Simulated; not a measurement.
Zr2N, first-principles data

Zr₂N:
```yaml
crystal:
  lattice:
    - [5.36823, 0.00000, 0.00000]
    - [0.00000, 5.36823, 0.00000]
    - [0.00000, 0.00000, 3.27421]
  atoms:
    - { symbol: Zr, position: [0.29624, 0.29624, 0.00000] }
    - { symbol: Zr, position: [0.70376, 0.70376, 0.00000] }
    - { symbol: Zr, position: [0.20376, 0.79624, 0.50000] }
    - { symbol: Zr, position: [0.79624, 0.20376, 0.50000] }
    - { symbol: N, position: [0.00000, 0.00000, 0.00000] }
    - { symbol: N, position: [0.50000, 0.50000, 0.50000] }
```

Space group P4_2/mnm (No. 136), anti-rutile; conventional cell a = b = 5.3682 Å, c = 3.2742 Å, α = β = γ = 90.00°.

Method: PBEsol (plane waves, PAW). The cell and atoms are relaxed at this level. Other levels are named where they apply.

### Cell and energy

```json
{
  "volume_per_atom": "15.73 Å³",
  "density": "6.91 g/cm³",
  "Formation energy from the elements (no fitted shifts)": "-1.37 eV/atom"
}
```

### Electronic structure

```json
{
 "electronic_character": "metallic (no gap)",
 "Density of states at the Fermi level": "0.50 states/eV per atom (mean over ±0.08 eV)",
 "Gap with spin–orbit coupling": "none (metallic)"
}
```

### Mechanics

```json
{
 "Bulk modulus (Birch–Murnaghan fit)": "187 GPa",
 "Pressure derivative B′": "4.1",
 "Elastic constants (relaxed ions, GPa)": "C11 = 232, C12 = 212, C13 = 106, C33 = 374, C44 = 125, C66 = 128",
 "mechanical_stability": "stable (all eigenvalues of C positive)",
 "hill_bulk_and_shear_moduli": "187 and 70.7 GPa",
 "Young's modulus": "188 GPa",
 "Poisson's ratio": "0.33",
 "debye_temperature_from_the_elastic_constants": "426 K"
}
```

### Phonons

```json
{
 "highest_zone_centre_frequency": "68.1 meV",
 "zone_centre_stability": "no imaginary mode at Γ"
}
```

The first step of the workflow began from a Materials Project structure, measured or hypothetical; the Crystallography Open Database copy checked does not list it. Whether it is the stable phase at ambient conditions was not checked. The PBEsol relaxation kept the symmetry of its start. The run is not spin-polarised. As this level gives no gap, shear constants depend on the k-mesh and smearing (Fermi–Dirac, 0.1 eV here). As this level gives no gap, phonon frequencies hold no LO–TO term and depend on the k-mesh and smearing (Fermi–Dirac, 0.1 eV here). The references are the lowest solids computed at this level, not always the standard phases (solids in place of the gases). Spin–orbit coupling is left out wherever it is not named.

Potentials: the later of the program's two PAW sets.
